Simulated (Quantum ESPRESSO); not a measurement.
```
LiH2O2P
1.0
    4.79439    -2.70076     0.00000
    4.79439     2.70076     0.00000
   -2.13947     0.00000     6.30213
Li H P O
2 4 2 4
Cartesian
  4.79439   1.34797   0.00000
  4.79439  -1.34797   0.00000
  2.41790  -1.58435   2.56382
  5.03141   1.58435   3.73831
  5.03141  -1.58435   3.73831
  2.41790   1.58435   2.56382
  7.18887   0.00000   1.68273
  0.26044   0.00000   4.61940
  8.48642   0.00000   0.88300
 -1.03711   0.00000   5.41913
  5.85628   0.00000   0.94296
  1.59303   0.00000   5.35917
```
The cell was made here from a computed Materials Project entry: strained by -2 % along the unique axis and by +1 % across it, atoms relaxed (PBE without dispersion, pw.x of a modified build of Quantum ESPRESSO, symmetry kept). The parent is LiP(HO)2 in C2/m; whether this form has been observed was not checked. Stability against distortions was not tested.

A lattice sum over point charges, one formal value an element (Li +1, P +5, H -1, O -2), with no Sternheimer factor, costs far less than a self-consistent run. Taken along the main axis of each site's self-consistent tensor, it gives:

```json
[
 {"site": "H (atoms 3, 4, 5, 6)", "V along that axis, point charges (a.u.)": "0.468"},
 {"site": "P (atoms 7, 8)", "V along that axis, point charges (a.u.)": "0.026"},
 {"site": "O1 (atoms 9, 10)", "V along that axis, point charges (a.u.)": "0.383"},
 {"site": "O2 (atoms 11, 12)", "V along that axis, point charges (a.u.)": "0.385"}
]
```

### Question
How do the values of PBE PAW (JTH datasets; density from pw.x of Quantum ESPRESSO, gradients reconstructed from it by a script) compare?

### Answer
| site | Vzz, PAW (a.u.) | PAW over point charges |
|---|---|---|
| H | 0.159 | 0.3 |
| P | 0.082 | 3.1 |
| O1 | 0.844 | 2.2 |
| O2 | 0.846 | 2.2 |
  Cores are frozen. Against all-electron runs on small test molecules, this scheme's |Vzz| missed by −3 to +1 % on H, −2 to +6 % on O. P had no test against all-electron runs.
